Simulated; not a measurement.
**YCI: vacancy hop by nudged elastic band**

Input:

```yaml
crystal:
  lattice:
    - [0.0, 7.72162, 0.0]
    - [7.164368, -3.86081, 0.0]
    - [0.540563, 0.0, -10.38396]
  atoms:
    - { symbol: "Y", position: [0.07160915, 0.14629483, 0.86605337] }
    - { symbol: "Y", position: [0.4248047, 0.35592626, 0.13740973] }
    - { symbol: C, position: [0.2130551, 0.42358942, 0.96737099] }
    - { symbol: C, position: [0.28451074, 0.07472366, 0.0313576] }
    - { symbol: I, position: [0.08344275, 0.16874796, 0.33380151] }
    - { symbol: I, position: [0.41907703, 0.32924784, 0.66762771] }
    - { symbol: "Y", position: [0.07534311, 0.65088467, 0.86345461] }
    - { symbol: "Y", position: [0.42694934, 0.85112999, 0.13490368] }
    - { symbol: C, position: [0.21254835, 0.92148642, 0.96901089] }
    - { symbol: C, position: [0.28757829, 0.57668326, 0.03410207] }
    - { symbol: I, position: [0.08738248, 0.67065142, 0.3328086] }
    - { symbol: I, position: [0.41250089, 0.83119642, 0.66688473] }
    - { symbol: "Y", position: [0.57184459, 0.14144468, 0.86369457] }
    - { symbol: "Y", position: [0.92389969, 0.35345818, 0.13232492] }
    - { symbol: C, position: [0.70984544, 0.4271644, 0.96978467] }
    - { symbol: C, position: [0.78964349, 0.07812272, 0.03487175] }
    - { symbol: I, position: [0.91938791, 0.33593267, 0.6665057] }
    - { symbol: "Y", position: [0.57332511, 0.64780341, 0.86256131] }
    - { symbol: "Y", position: [0.93269966, 0.85376451, 0.1364537] }
    - { symbol: C, position: [0.71352385, 0.9221597, 0.97021154] }
    - { symbol: C, position: [0.79133552, 0.57820358, 0.03128366] }
    - { symbol: I, position: [0.58169904, 0.66989373, 0.33367846] }
    - { symbol: I, position: [0.91918172, 0.83579535, 0.66437876] }
kpoints:
  mp_grid: { grid: [2, 2, 2] }
magnetization:
  spin_polarized: false
scf:
  occupations: { method: fermi_dirac, width: 0.1 }
hamiltonian:
  pseudopotentials: { kind: paw }
  xc: pbe
basis:
  ecutwfc: 420
neb:
  images: 3
  relax_end_points: true
  climbing: true
  f_tol: 0.1
  max_iterations: 40
  order_check: false
  final_atoms:
    - { symbol: "Y", position: [0.07160915, 0.14629483, 0.86605337] }
    - { symbol: "Y", position: [0.4248047, 0.35592626, 0.13740973] }
    - { symbol: C, position: [0.2130551, 0.42358942, 0.96737099] }
    - { symbol: C, position: [0.28451074, 0.07472366, 0.0313576] }
    - { symbol: I, position: [0.08344275, 0.16874796, 0.33380151] }
    - { symbol: I, position: [0.41907703, 0.32924784, 0.66762771] }
    - { symbol: "Y", position: [0.07534311, 0.65088467, 0.86345461] }
    - { symbol: "Y", position: [0.42694934, 0.85112999, 0.13490368] }
    - { symbol: C, position: [0.21254835, 0.92148642, 0.96901089] }
    - { symbol: C, position: [0.28757829, 0.57668326, 0.03410207] }
    - { symbol: I, position: [0.08738248, 0.67065142, 0.3328086] }
    - { symbol: I, position: [0.41250089, 0.83119642, 0.66688473] }
    - { symbol: "Y", position: [0.57184459, 0.14144468, 0.86369457] }
    - { symbol: "Y", position: [0.92389969, 0.35345818, 0.13232492] }
    - { symbol: C, position: [0.70984544, 0.4271644, 0.96978467] }
    - { symbol: C, position: [0.78964349, 0.07812272, 0.03487175] }
    - { symbol: I, position: [0.58566645, 0.17219365, 0.33078715] }
    - { symbol: "Y", position: [0.57332511, 0.64780341, 0.86256131] }
    - { symbol: "Y", position: [0.93269966, 0.85376451, 0.1364537] }
    - { symbol: C, position: [0.71352385, 0.9221597, 0.97021154] }
    - { symbol: C, position: [0.79133552, 0.57820358, 0.03128366] }
    - { symbol: I, position: [0.58169904, 0.66989373, 0.33367846] }
    - { symbol: I, position: [0.91918172, 0.83579535, 0.66437876] }
```

The command:

```bash
dft run input.yaml --threads 4 --pin off --max-ram 8192MiB --backend cpu --events-out ev --progress --plain --runs-dir out
```

Origin of the cell: a database entry, scaled a little.

The cell is 2×2×1 cells of YCI with one I taken out; atom 17 (I) hops into the empty site, 4.21 Å away before the end points are relaxed. All atoms were shaken by about 0.02 Å first.

Output (shortened):

```
Warning: neb: disabling space-group detection — the band's intermediate images generally break the endpoint symmetry, so no spatial operation reduces the k-mesh or symmetrises the density, ex […]
Pseudopotentials: kind: paw
Pseudopotential: Y, paw, valence charge 11, recommended cutoff 420 eV (normal), Y.paw
Pseudopotential: C, paw, valence charge 4, recommended cutoff 420 eV (normal), C.paw
Pseudopotential: I, paw, valence charge 17, recommended cutoff 420 eV (normal), I.paw
Functional definition: PBE
  exchange = pbe_x(kappa = kappa, mu = beta*pi^2/3)
  correlation = pbe_c(beta = beta)
parallel-image band execution: 3 concurrent image workers
NEB image 0
Crystal: 23 atoms, lattice volume = 574.446 Å³
Basis set: ecut = 420 eV, 11255 PW (Γ), exchange–correlation on 108×120×144 points (8 copies of the dense FFT grid, shifted against one another)
[… 9 lines left out …]
Initial density: superposition of atomic densities (neutral atoms: chi_scale 0, normalization atom), corrected by the library's trained network
Functional: x = pbe(κ = 0.804, μ = 0.219515), c = pbe(β = 0.066725)
SCF iter   1: F=—  HF=-85405.507279 eV  Δρ=2.97e-3  dr2=2.16e-1  defer=2
SCF iter   2: F=—  HF=-85405.504578 eV  Δρ=1.90e-3  dr2=5.56e-2  defer=22
SCF iter   3: F=—  HF=-85405.495532 eV  Δρ=6.00e-4  dr2=7.41e-3  defer=22
[… 3 lines left out …]
SCF iter   7: F=—  HF=-85405.495391 eV  Δρ=1.46e-5  dr2=2.01e-6  defer=15
SCF iter   8: F=—  HF=-85405.495392 eV  Δρ=5.64e-6  dr2=3.18e-7  defer=15
SCF iter   9: F=-85405.495392 eV  HF=-85405.495392 eV  Δρ=2.36e-6  dr2=5.73e-8
NEB iter   1: max|band force component| = 7.412e-1 eV/Å  barrier→ = 2.0791 eV  barrier← = 2.0793 eV  Δτ_max = 0.2000 Å  (53 SCF iters)
NEB iter   2: max|band force component| = 2.884e-1 eV/Å  barrier→ = 1.8026 eV  barrier← = 1.8028 eV  CI = image 2  Δτ_max = 0.0573 Å  (30 SCF iters)
NEB iter   3: max|band force component| = 1.263e-1 eV/Å  barrier→ = 1.7605 eV  barrier← = 1.7606 eV  CI = image 2  Δτ_max = 0.0257 Å  (26 SCF iters)
NEB iter   4: max|band force component| = 1.200e-1 eV/Å  barrier→ = 1.7573 eV  barrier← = 1.7574 eV  CI = image 2  Δτ_max = 0.0143 Å  (24 SCF iters)
NEB iter   5: max|band force component| = 4.743e-2 eV/Å  barrier→ = 1.7528 eV  barrier← = 1.7530 eV  CI = image 2  Δτ_max = 0.0000 Å  (21 SCF iters)
--- NEB band (5 images, 5 band iterations, 154 SCF iterations, 86 more in tests of the images' electronic states and relaxations of end points) ---
  forward barrier  = 1.752827 eV
  backward barrier = 1.752976 eV
  lagrangian_above_aufbau_ev (what the smearing adds, to first order; not taken off the barriers): saddle image -0.081925 eV, end points -0.079975 and -0.079992 eV
  climbing image's point = of an order that was not read
  energies are F+E_penalty+E_count in eV, relative to image 0
  image     s (Å)  Δ vs image 0  max|band force component| (eV/Å)
      0    0.0000      0.000000                                 —
      1    1.0592      0.905923                          3.759e-2
  *   2    2.1182      1.752827                          4.743e-2
      3    3.1767      0.906283                          3.603e-2
      4    4.2356     -0.000149                                 —
```

The converged band:

| image | path over all atoms (Å) | ΔF (eV) | I x | y | z (Å) |
| --- | --- | --- | --- | --- | --- |
| 0 | 0.00 | 0.000 | 2.65 | 5.77 | -6.91 |
| 1 | 1.06 | 0.906 | 2.29 | 5.27 | -6.14 |
| 2 | 2.12 | 1.753 | 2.07 | 4.83 | -5.19 |
| 3 | 3.18 | 0.906 | 1.85 | 4.39 | -4.25 |
| 4 | 4.24 | 0.000 | 1.48 | 3.88 | -3.47 |

Highest image (2), forces in eV/Å:

```xyz
23
Lattice="0.000 7.722 0.000 7.164 -3.861 0.000 0.541 0.000 -10.384" Properties=species:S:1:pos:R:3:forces:R:3 pbc="T T T" image=2
Y     1.415    0.027   -9.092   -0.014   -0.004   -0.010
Y     2.716    1.905   -1.294    0.014    0.004    0.010
C     3.511   -0.041  -10.032    0.041   -0.005   -0.010
C     0.620    1.973   -0.354   -0.041    0.005    0.010
I     1.472    0.249   -3.452   -0.003   -0.008    0.004
I     2.658    1.682   -6.935    0.004    0.008   -0.004
Y     5.132   -1.945   -9.045    0.004    0.002    0.002
Y     6.163    0.016   -1.342   -0.004   -0.001   -0.002
C     7.146   -1.913  -10.099    0.037   -0.008   -0.026
C     4.149   -0.016   -0.287   -0.037    0.008    0.026
I     5.159   -1.842   -3.487   -0.009   -0.002    0.002
I     6.137   -0.086   -6.900    0.009    0.002   -0.001
Y     1.454    3.781   -8.948   -0.012   -0.004    0.021
Y     2.677    5.872   -1.438    0.012    0.003   -0.021
C     3.548    3.890   -9.975   -0.045   -0.004    0.026
C     0.583    5.764   -0.412    0.045    0.003   -0.026
I     2.066    4.826   -5.193    0.000    0.000    0.000
Y     5.103    1.887   -8.980    0.008    0.004    0.003
Y     6.192    3.906   -1.406   -0.007   -0.006   -0.002
C     7.175    1.906  -10.068   -0.047   -0.007    0.030
C     4.120    3.887   -0.318    0.047    0.007   -0.030
I     5.052    1.982   -3.484    0.003   -0.012   -0.004
I     6.243    3.810   -6.903   -0.003    0.012    0.004
```

Barrier of this path: 1.75 eV forwards, 1.75 eV backwards, after 5 band iterations.

Caveats: no moments, though an odd count or open d shells may carry them; no spin-orbit coupling, though heavy elements are present; the k mesh is coarse if the cell is a metal; a small cell with a neutral vacancy and no spin, whose shape can make like sites unlike; the cell is held at a rescaled volume, and strain moves barriers; the hop was drawn among near neighbours and need not be the easiest path; few images and a loose tolerance, and neither the top nor the ends were tested for their order.

Time: 2.7 min on 4 threads of AMD EPYC 9R45 96-Core Processor (Zen 5), with other jobs on the host, peak memory 3.4 GiB, from the program's own first density.
